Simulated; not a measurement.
B2CO:
```
CELL_PARAMETERS angstrom
      2.64472     0.00000     0.00000
      0.00000     2.64472     0.00000
      0.00000     0.00000     3.65108
ATOMIC_POSITIONS crystal
  B  0.00000 0.50000 0.22936
  B  0.50000 0.00000 0.77064
  C  0.00000 0.00000 0.00000
  O  0.50000 0.50000 0.50000
```

Relaxed with PBEsol. Special points in fractions of this cell's reciprocal vectors: Γ (0.000, 0.000, 0.000); X (0.000, 0.500, 0.000); M (0.500, 0.500, 0.000); Z (0.000, 0.000, 0.500); R (0.000, 0.500, 0.500); A (0.500, 0.500, 0.500).

### Question
List the band energies nearest the valence-band maximum at these points for the unnamed program at the PBEsol level (PAW).

### Answer
In eV from the valence-band maximum; about four levels below and three above (degenerate sets whole), none deeper than 8.9 eV; points with the same levels are listed once.

```
k                        below                  above
-  ---------------------------  ---------------------
Γ  -6.20 -6.20 -0.02 0.00 0.00    2.31 7.71 8.00 8.00
X      -7.19 -5.13 -3.56 -0.33         6.84 7.71 9.37
M      -7.05 -4.42 -4.42 -2.80    1.57 6.93 7.92 7.92
Z      -5.29 -3.77 -1.49 -1.49  5.40 6.15 10.26 10.26
R      -5.04 -3.14 -1.06 -0.12         5.23 8.41 8.84
A      -8.22 -5.76 -5.76 -4.80  5.69 9.50 10.51 10.51
```

Space group P-4m2. The start of the workflow was typed in or built on a structure type; neither database checked (COD, Materials Project) lists it. Its standing as an ambient phase is unchecked. The PBEsol relaxation kept the symmetry of its start; its stability against distortions is not shown here.

Potentials: the earlier of the program's two PAW sets. The files were generated under PBE; for other functionals the program regenerates the frozen cores, and for LDA and PBEsol the local potential too.
